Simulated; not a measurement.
AlPd:
```cif
data_AlPd
_chemical_formula_sum 'Pd1 Al1'
_space_group_name_H-M_alt 'Pm-3m'
_space_group_IT_number 221
_space_group_name_Hall '-P 4 2 3'
_cell_length_a 3.04171
_cell_length_b 3.04171
_cell_length_c 3.04171
_cell_angle_alpha 90.000
_cell_angle_beta 90.000
_cell_angle_gamma 90.000
loop_
_atom_site_label
_atom_site_type_symbol
_atom_site_symmetry_multiplicity
_atom_site_Wyckoff_symbol
_atom_site_fract_x
_atom_site_fract_y
_atom_site_fract_z
_atom_site_occupancy
Pd1 Pd 1 a 0.00000 0.00000 0.00000 1
Al1 Al 1 b 0.50000 0.50000 0.50000 1
```

Relaxed with PBEsol.

**Question.** Decompose the optical modes at the zone centre into irreducible representations, and say which are infrared and Raman allowed.

**Answer.** Point group m-3m: Γ_opt = T1u. Infrared: T1u. Raman: none.

**Question.** Assign frequencies (DFPT, plane-wave PAW PBEsol).

**Answer.** T1u 238 cm⁻¹.

The start of the workflow was typed in or built on a structure type; the Crystallography Open Database copy checked does not list it. Whether it is the stable phase at ambient conditions was not checked. The PBEsol relaxation kept the symmetry of its start; of distortions, only those at the zone centre were tested. No spin polarisation was allowed. As this level gives no gap, phonon frequencies hold no LO–TO term and depend on the k-mesh and smearing (Fermi–Dirac, 0.1 eV here).

Potentials: the earlier of the program's two PAW sets. The files were generated under PBE; for other functionals the program regenerates the frozen cores, and for LDA and PBEsol the local potential too.
